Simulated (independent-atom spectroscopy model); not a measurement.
Simulated microprobe data: single-scattering Monte Carlo (8000 tracks, Dirac elastic cross sections, Joy-Luo stopping), k-ratios against notional pure-element standards, absorption on the way out, no fluorescence or Coster-Kronig feeding. H to Be give no line.

Problem. At 20 keV and take-off angle 40° a compound of density 2.195 g/cm³ gives the k-ratios Sr Lα 0.313, Mg Kα 0.422. It holds only these elements. What is its simplest formula?

Solution. The composition follows by iterating the matrix correction: Sr₆Mg₂₃, with mass fractions Sr 48.4 %, Mg 51.6 %. The matrix corrections, mass fraction over k-ratio, are Sr 1.55, Mg 1.22; the escaping fractions of the generated X-rays are Sr 0.51, Mg 0.59.

Run: 1.0 s of CPU time on 1 thread of Intel(R) Xeon(R) Processor @ 2.60GHz (shared host), peak memory 0.87 GiB. The time includes the standards where they had not yet been cached.
